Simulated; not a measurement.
How well defined is a computed U? PaTe by linear response

```xyz
2
Lattice="0.0000 3.5789 3.5789 3.5789 0.0000 3.5789 3.5789 3.5789 0.0000" Properties=species:S:1:pos:R:3 pbc="T T T"
Pa    0.0000    0.0000    0.0000
Te    1.7895    1.7895    1.7895
```

Plane waves and PAW, scalar-relativistic (no spin–orbit coupling), 6×6×6 k-mesh, space group F-43m; spin: collinear, parallel start. U acts on the Pa 5f shell and is computed by perturbation theory on the q mesh given, once or until it repeats.

(1) What U results, and how much does the protocol matter?

Results:

(1) 
| functional | mode | start | q mesh | projectors | cutoff (eV) | U (eV) | occupation in the last response cycle | gap with U | largest moment with U (μB) |
| --- | --- | --- | --- | --- | --- | --- | --- | --- | --- |
| PBE | one shot | U = 0 | 2×2×2 | all electron orthogonalised atomic | 420 | Pa 5f: 2.62 | 1.98 | zero (metallic on this mesh) | 1.76 |
| PBE | self-consistent | Pa 3 eV | 2×2×2 | all electron orthogonalised atomic | 420 | Pa 5f: 3.02 | 1.99 | zero (metallic on this mesh) | 1.77 |
| PBEsol | self-consistent | Pa 3 eV | 2×2×2 | all electron orthogonalised atomic | 420 | Pa 5f: 3.08 | 1.98 | zero (metallic on this mesh) | 1.76 |

U is the difference of the inverse responses of the shell's occupation to a shift of its level, χ0⁻¹ − χ⁻¹. For the run that gives 2.62 eV: 1/(-7.44) − 1/(-0.3626) = -0.13 + 2.76 = 2.63 eV (rounding, and the run's inverting the responses of all sites together, shift the last digit). χ0 is the response at fixed potentials; the self-consistent χ is smaller in size, because the electrons' repulsion opposes the change. With all else alike, changing the functional from PBE to PBEsol moves U by +0.06 eV. Of 5 runs of this kind 2 are left out: 2 are in doubt (a U out of range, a response too weak to invert, a state that may not be the lowest or a known fault).

Caveats: filled bands differ between k-points; its cell was relaxed in this study with PBE +U (Pa: 3.0 eV), without a dispersion term; not tested for a lower state; only parallel moments were run, and the real order may differ; state of the open shells carried from another run; the q mesh wasn't varied; the response was measured on another state than the final one; the structure is a database's computed cell or a hypothetical one, not a measured crystal.

Cost: 4 timed runs behind this (inputs of 2 atoms) needed 25 s to 7 min of wall time each, on 4 threads of Arm Neoverse N1. For example: PBE+U single point, 25 s. Launch command: `dft run input.yaml --threads 4 --pin off --max-ram 6144MiB --backend cpu --events-out ev --progress --plain --runs-dir out`. The hosts were shared, so the times are rough. The program was a development build.
